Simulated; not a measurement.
## Does relaxation matter for the field gradients of Si with Sr replacing Si?

Start: a supercell of Si (diamond type, Fd-3m) built from an entry of the Crystallography Open Database (COD) (the entry's cell lengths or inner coordinates differ somewhat from later room-temperature determinations), with all atoms left at the host's positions.

Space group F-43m (No. 216); a = 16.2814 Å.

| site | Wyckoff | site symmetry | x | y | z |
| --- | --- | --- | --- | --- | --- |
| Sr | 4d | -43m | 0.2500 | 0.7500 | 0.2500 |
| Si2 | 48h | ..m | 0.4167 | 0.7500 | 0.4167 |
| Si5 | 16e | .3m | 0.5833 | 0.5833 | 0.4167 |
| Si9 | 16e | .3m | 0.9167 | 0.4167 | 0.5833 |
| Si15 | 24g | 2.mm | 0.7500 | 0.4167 | 0.7500 |
| Si28 | 16e | .3m | 0.1667 | 0.8333 | 0.1667 |
| Si30 | 24f | 2.mm | 0.5000 | 0.8333 | 0.5000 |
| Si32 | 48h | ..m | 0.5000 | 0.6667 | 0.3333 |
| Si41 | 4b | -43m | 0.5000 | 0.5000 | 0.5000 |
| Si45 | 16e | .3m | 0.8333 | 0.3333 | 0.6667 |

One atom of each set is listed; the run and its k-mesh use a cell of 54 atoms with edges of 11.51, 11.51, 11.51 Å.

Level of theory: DFT, PBE, plane waves and PAW, scalar-relativistic, 420 eV cutoff, Γ-centred 2×2×2 k-points, Fermi–Dirac smearing 0.01 eV, cell charge -2.

The largest force at the start is 5.4 eV/Å. Relaxing the ions at fixed cell moves them by 0.641 Å at most (atom 28, Si) and 0.177 Å rms.

| site | moved (Å) | first shell before | first shell after | V_zz before (10²¹ V/m²) | η before |
| --- | --- | --- | --- | --- | --- |
| Sr | 0.000 | 4 Si at 2.35 Å | 4 Si at 2.99 Å | 0.00 | – |
| Si2 | 0.058 | 4 Si at 2.35 Å | 4 Si at 2.28–2.34 Å | -0.48 | 0.98 |
| Si5 | 0.003 | 4 Si at 2.35 Å | 4 Si at 2.34–2.35 Å | 0.21 | 0.00 |
| Si9 | 0.001 | 4 Si at 2.35 Å | 4 Si at 2.34–2.36 Å | 0.22 | 0.00 |
| Si15 | 0.015 | 4 Si at 2.35 Å | 4 Si at 2.34–2.35 Å | 0.13 | 0.77 |
| Si28 | 0.641 | 1 Sr at 2.35 Å, 3 Si at 2.35 Å | 3 Si at 2.28 Å | -2.58 | 0.00 |
| Si30 | 0.011 | 4 Si at 2.35 Å | 4 Si at 2.34–2.36 Å | -0.70 | 0.66 |
| Si32 | 0.017 | 4 Si at 2.35 Å | 4 Si at 2.33–2.34 Å | 0.20 | 0.56 |
| Si45 | 0.014 | 4 Si at 2.35 Å | 4 Si at 2.34–2.35 Å | -0.048 | 0.00 |

(1) What are V_zz and η after the relaxation?

Answers

(1) 

| site | V_zz after | η after | change of V_zz |
| --- | --- | --- | --- |
| Sr | 0.00 | – | 0.00 |
| Si2 | 0.59 | 0.33 | – |
| Si5 | -0.14 | 0.00 | -0.35 |
| Si9 | 0.010 | 0.00 | -0.21 |
| Si15 | 0.24 | 0.67 | – |
| Si28 | 0.63 | 0.00 | +3.21 |
| Si30 | 1.57 | 0.46 | – |
| Si32 | -0.45 | 0.00 | -0.65 |
| Si45 | -0.35 | 0.00 | -0.31 |

The largest change of V_zz along a kept axis is on Si28, from -2.58 to 0.63. Where |V_zz| stays above 0.1 and the axes keep their order, η moves most on Si32, from 0.56 to 0.00. V_zz changes sign on Si28 (same axis), Si5 (same axis), Si32 (axis turned by 19°). On Si30, Si2, Si15 the largest principal value lies along another axis in the second run, so the two V_zz can't be compared directly. Other sites without a gradient aren't listed.

The run isn't spin-polarised, and a state with spin may lie lower. The defect repeats with the cell of 54 atoms, so it feels its images: sites between two images don't show the values beside a lone defect, and zeros or small values of η there can come from the images' arrangement. A uniform background compensates the cell's charge. The defect cell has no gap above 0.1 eV on its mesh, so the values can hang on the smearing and the k-mesh.
Before: Without spin–orbit coupling (the program notes it for Sr) the gradients can shift by some per cent, and by up to a factor of two, as the program warns. The neighbours have not yet relaxed around the defect (largest force 5.4 eV/Å), so the values at and beside it are those of a strained start, not of the defect in a real crystal.
After: The relaxation keeps the site symmetry -43m of the start, so the impurity can't leave its site; a distortion that would localise the partly filled state isn't explored.

Cost: of two timed runs behind this (inputs of 54 atoms), the shorter needed 70 s of wall time and the longer 3.9 min, on one thread of Arm Neoverse V1. Launch command: `dft run input.yaml --threads 1 --pin off --max-ram 3072MiB --backend cpu --events-out ev --progress --plain --runs-dir out`. The machines were shared with other jobs. The program was a development build.
